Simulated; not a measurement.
RbCrF6:
```xyz
8
Lattice="3.7309 2.1540 2.4806 -3.7309 2.1540 2.4806 0.0000 -4.3081 2.4806" Properties=species:S:1:pos:R:3 pbc="T T T"
Rb     0.0000     0.0000     0.0000
Cr     0.0000     0.0000     3.7210
F     -0.3629     1.3990     4.7405
F      0.3629    -1.3990     2.7014
F     -1.0301    -1.0138     4.7405
F      1.0301     1.0138     2.7014
F      1.3930    -0.3852     4.7405
F     -1.3930     0.3852     2.7014
```
The run started spin-polarised and ended ferromagnetic.

Relaxed with r²SCAN. Special points in fractions of this cell's reciprocal vectors: Γ (0.000, 0.000, 0.000); L (0.500, 0.000, 0.000); T (0.500, -0.500, 0.500); P0 (0.388, -0.612, 0.388); P2 (0.388, 0.388, 0.388); F (0.500, -0.500, 0.000).

Q: List the band energies nearest the valence-band maximum at these points for r²SCAN in a plane-wave PAW code.

A: In eV from the valence-band maximum; about four levels below and three above (degenerate sets whole), none deeper than 8.9 eV; … stands for higher levels left out; points with the same levels are listed once.

| k | below | above |
|---|---|---|
| Γ ↑ | -2.04 -2.04 -1.74 -0.01 | 0.54 0.54 … |
| L ↑ | -2.02 -1.87 -1.78 -0.02 | 0.56 0.70 3.95 |
| T ↑ | -1.97 -1.85 -1.85 -0.16 | 0.75 0.75 … |
| P0 ↑ | -1.90 -1.85 -1.85 -0.17 | 0.73 0.73 … |
| F ↑ | -2.03 -1.86 -1.82 -0.16 | 0.60 0.77 3.80 |
| Γ ↓ | -2.09 -2.09 -2.03 -2.03 -1.80 | 1.35 1.35 2.75 |
| L ↓ | -2.12 -1.96 -1.86 -1.78 | 1.36 1.47 2.74 |
| T ↓ | -2.36 -2.03 -1.79 -1.79 | 1.49 1.49 2.64 |
| P0 ↓ | -2.43 -2.43 -1.96 -1.79 -1.79 | 1.48 1.48 2.65 |
| F ↓ | -2.22 -2.01 -1.89 -1.76 | 1.37 1.51 2.66 |

Space group R-3. The first step of the workflow began from a Materials Project structure, measured or hypothetical; the Crystallography Open Database copy checked does not list it. Whether it is the stable phase at ambient conditions was not checked. The cell was relaxed with r²SCAN under the symmetry of its start; its stability against distortions is not shown here. Magnetic state: ferromagnetic, the only order run, not a proven ground state. The cell computed holds one magnetic atom, so no antiferromagnetic order was within reach. Other orbital occupations within this spin state were not tried. No Hubbard U is applied. Spin–orbit coupling is left out wherever it is not named.

Potentials: the later of the program's two PAW sets.
